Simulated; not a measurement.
Relaxed ZrS₂ (CdI2 type):

```xyz
3
Lattice="3.6348 0.0000 0.0000 -1.8174 3.1478 0.0000 0.0000 0.0000 5.7197" Properties=species:S:1:pos:R:3 pbc="T T T"
Zr     0.0000     0.0000     0.0000
S      0.0000     2.0986     1.4604
S      1.8174     1.0493     4.2592
```

In this cell atom 3 (S, nearest neighbour Zr at 2.557 Å; its periodic images, 3.6 Å or more away, move with it) is moved by s along Cartesian z, unit vector (0.000, 0.000, 1.000); all other atoms and the cell stay fixed.

Method: PBE-D3(BJ) (plane waves to 420 eV, PAW, scalar-relativistic). k mesh 8×8×5 (Γ-centred), Fermi-Dirac smearing 0.05 eV. The energy includes the smearing's −TS. As the smearing reaches across the gap at some points, energies and forces of such displacements shift with the k mesh and the smearing. ZrS2 is run without spin polarisation. ZrS2 was relaxed with its symmetry unable to fall. ΔE is measured from the undisplaced structure. The last digit holds for this mesh only.

```
s (Å)   ΔE (meV/cell)
------  -------------
-0.770         2177.8
-0.616         1504.2
-0.462          904.8
-0.308          425.2
-0.154          111.4
0.000             0.0
0.154           117.9
0.308           480.7
0.462        withheld
0.616          1923.2
0.770          2937.6
```

Q: Fit a polynomial form (powers 2, 3, 4) to the given rows and predict ΔE at s = 0.462.

A: Least squares on the 10 given rows: ΔE = (4854)·s² + (847.0)·s³ + (-908.4)·s⁴, in meV/cell with s in Å; root-mean-square residual 6.57 meV/cell. At 0.462 the fit gives 1078.2 meV/cell; the calculation gives 1089.0 meV/cell, so the interpolation is off by -10.8 (-1.0 %). The quadratic term alone would give 1036.1 meV/cell.

(For displaced atoms, the force is minus the slope of the energy, and its curvature is a force constant, which sets phonon frequencies.)
